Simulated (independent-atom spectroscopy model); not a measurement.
Calculated: specular X-ray reflectivity by Parratt recursion with Névot-Croce roughness and Henke factors; no beam divergence or background; θ is the grazing angle of incidence, not 2θ. Photon energy 6930.3 eV (λ = 1.7890 Å).

Task: A film of InP lies on MgO (density 3.58 g/cm³, roughness 0.37 nm). What thickness, density and surface roughness give this curve?

(θ (°), log₁₀ R): (0.100, -0.03), (0.150, -0.05), (0.200, -0.07), (0.250, -0.10), (0.300, -0.17), (0.350, -0.47), (0.400, -1.03), (0.450, -1.48), (0.500, -1.57), (0.550, -1.83), (0.600, -2.21), (0.650, -2.36), (0.700, -2.36), (0.750, -2.51), (0.800, -2.82), (0.850, -3.04), (0.900, -3.00), (0.950, -3.02), (1.000, -3.23), (1.050, -3.54), (1.100, -3.61), (1.150, -3.53), (1.200, -3.59), (1.250, -3.85), (1.300, -4.15), (1.350, -4.11), (1.400, -4.02), (1.450, -4.12), (1.500, -4.43), (1.550, -4.71), (1.600, -4.58), (1.650, -4.49), (1.700, -4.62), (1.750, -4.99), (1.800, -5.26), (1.850, -5.03), (1.900, -4.94), (1.950, -5.11), (2.000, -5.57), (2.050, -5.80), (2.100, -5.47), (2.150, -5.39), (2.200, -5.60), (2.250, -6.19), (2.300, -6.34), (2.350, -5.90), (2.400, -5.83), (2.450, -6.10), (2.500, -6.87), (2.550, -6.86)

Result: The curve was made with thickness 20.7 nm, density 4.66 g/cm³ and roughness 0.66 nm. In a fit the fringe spacing fixes the thickness, the fringe contrast, and the critical angle where the film's is the higher one, the density, and the decay at high angle the roughness. Three successive clear minima on this grid, from 1.8° to 2.3°, give λ/(2Δsin θ) ≈ 21 nm without a refraction correction.
